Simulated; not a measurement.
A starting guess for NbSiB:

```yaml
crystal:
  lattice:
    - [1.54430, -6.72950, 0.00000]
    - [1.54430, 6.72950, 0.00000]
    - [0.00000, 0.00000, 2.98330]
  atoms:
    - { symbol: Si, position: [0.69871, 0.30129, 0.25000] }
    - { symbol: Si, position: [0.30129, 0.69871, 0.75000] }
    - { symbol: B, position: [0.46636, 0.53364, 0.75000] }
    - { symbol: B, position: [0.53364, 0.46636, 0.25000] }
    - { symbol: Nb, position: [0.08953, 0.91047, 0.75000] }
    - { symbol: Nb, position: [0.91047, 0.08953, 0.25000] }
```

### Question
What pressure and largest force component does plane-wave PAW PBE find here?

### Answer
45.4 GPa and 4.11 eV/Å.

### Question
Cell and atoms are relaxed under the start's symmetry. What changes?

### Answer
The volume grows by 14.6 % and the energy changes by -290 meV/atom; space group Cmcm. Structure at the end of this first relaxation, on a coarse k-mesh:
```yaml
crystal:
  lattice:
    - [1.65000, -6.75671, 0.00000]
    - [1.65000, 6.75671, 0.00000]
    - [0.00000, 0.00000, 3.18727]
  atoms:
    - { symbol: Si, position: [0.70212, 0.29788, 0.25000] }
    - { symbol: Si, position: [0.29788, 0.70212, 0.75000] }
    - { symbol: B, position: [0.46747, 0.53253, 0.75000] }
    - { symbol: B, position: [0.53253, 0.46747, 0.25000] }
    - { symbol: Nb, position: [0.09759, 0.90241, 0.75000] }
    - { symbol: Nb, position: [0.90241, 0.09759, 0.25000] }
```

The start of the workflow was typed in or built on a structure type; neither database checked (COD, Materials Project) lists it. Its standing as an ambient phase is unchecked. The cell was relaxed with PBE under the symmetry of its start; whether a distortion lowers the energy is not shown. No spin polarisation was allowed.

Potentials: the later of the program's two PAW sets.
